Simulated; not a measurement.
AlN (rock salt, space group No. 225) under volume change, PBEsol (plane waves, PAW), scaled uniformly.

| V (Å³/atom) | E − E(relaxed) (meV/atom) | P (GPa) | gap on the k-mesh (eV) |
|---|---|---|---|
| 7.530 | ? | ? | ? |
| 7.778 | 27.1 | 18.37 | 5.02 |
| 8.026 | 6.4 | 8.50 | 4.84 |
| 8.275 | 0.0 | -0.01 | 4.55 |
| 8.523 | ? | ? | ? |
| 8.771 | 22.2 | -13.64 | 4.00 |
| 9.019 | 47.7 | -19.07 | 3.75 |

Question: What belongs in the gaps?

Answer: 
- 8.523, E − E(relaxed) (meV/atom): 5.8
- 8.523, P (GPa): -7.33
- 8.523, gap on the k-mesh (eV): 4.27
- 7.530, E − E(relaxed) (meV/atom): 64.2
- 7.530, P (GPa): 29.84
- 7.530, gap on the k-mesh (eV): 4.96

Question: What does a third-order Birch–Murnaghan fit give for V₀, B₀ and B′?

Answer: V₀ = 8.27 Å³/atom, B₀ = 263 GPa, B′ = 4.0.

Space group Fm-3m (rock salt). This is a known high-pressure phase of the composition, relaxed here at zero pressure and then scaled in volume, all without temperature. Symmetry was held in the PBEsol relaxation; its stability against distortions is not shown here.

Potentials: the later of the program's two PAW sets.
